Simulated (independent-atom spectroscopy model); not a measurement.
Calculated for a thin film: kinematic factor at the mean atomic weight, Rutherford cross section in the laboratory frame with L'Ecuyer screening, area = atoms × cross section. Energy loss, isotope splitting and nuclear resonances are left out, resolution is ideal, and atoms about as light as the ion give no peak. Conditions: 2.3 MeV ⁴He ions, scattering angle 170°.

Problem. Which composition gives this spectrum?

```tsv
energy (keV)	relative intensity
1791	58.1
1848	70.9
1918	100.0
```

In this model the signal per atom, relative to the largest, is 0.581 for the peak at 1791, 0.709 for the peak at 1848, 1.00 for the peak at 1918.

A. SrCu₂Ge₂
B. SrCu₉Ge₄
C. SrCuGe
D. Sr₂Cu₂Ge

Solution. C. Assignments: 1791 Cu, 1848 Ge, 1918 Sr. Intensity over signal per atom gives Cu 58.1/0.581 ≈ 100, Ge 70.9/0.709 ≈ 100, Sr 100.0/1.00 ≈ 100, in the ratio 1 : 1 : 1.
